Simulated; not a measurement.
GaSe in space group P6_3mc (No. 186; Pearson symbol hP16), the unnamed program at the LDA level (PAW). The conduction-band minimum lies at Γ, with 1 equivalent valley. Second derivatives d²E/dk² of the lowest band at one valley (eV·Å²), along Cartesian directions:

```csv
direction,d²E/dk²
[100],68.38
[010],68.38
[001],89.23
[110],68.38
[101],78.88
[011],78.88
```

Task: Find the principal effective masses, the density-of-states mass and the conductivity mass.

Result: Off-diagonal terms follow from H_xy = H[110] − (H_xx + H_yy)/2, and m*/mₑ = 7.620 eV·Å² over each eigenvalue: 0.085, 0.11, 0.11. One valley's DOS mass (m₁m₂m₃)^(1/3) = 0.10, conductivity mass 3/(Σ 1/mᵢ) = 0.10 mₑ.

Task: What effective density of states Nc follows at 300 K for parabolic valleys?

Result: Nc = 2.509e19 × 1 × (0.10)^(3/2) ≈ 7.9e17 cm⁻³.

The workflow started from a Materials Project entry (that database holds measured and hypothetical structures alike); the Crystallography Open Database files this formula in space group No. 186, but the cells were not matched. It is not the phase usual at ambient conditions (space group No. 194). The LDA relaxation kept the symmetry of its start; whether a distortion lowers the energy is not shown. A crystal of weakly bound layers computed without a dispersion correction: the cell and the soft elastic constants depend strongly on that. Scalar-relativistic: spin–orbit coupling is off unless named, which matters more the heavier the elements.

Potentials: the later of the program's two PAW sets.

Edges and masses are those of Kohn–Sham bands, whose gap is no quasiparticle gap.
